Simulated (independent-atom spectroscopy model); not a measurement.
# Sr₂ErBiO₆: electron backscattering and penetration

Material: Sr₂ErBiO₆, density 7.098 g/cm³ (from a DFT-relaxed cell). Monte Carlo simulation with 6000 electron tracks, free-atom Dirac elastic cross sections and the Joy-Luo stopping power; no straggling, secondaries or channelling.

Beam tilt 0° from the normal.

```
beam (keV)  backscatter coefficient  mean exit energy / beam energy  depth holding 99 % of tracks (nm)  median deposition depth (nm)  radius holding 90 % of exits (nm)
         3                     0.37                            0.71                                 77                            22                                 36
         5                     0.36                            0.72                                160                            47                                 78
        50                     0.41                            0.74                               6000                          1700                               3200
```

Run: 1.8 s of CPU time on 1 thread of Intel(R) Xeon(R) Processor @ 2.60GHz (shared host), peak memory 0.87 GiB.
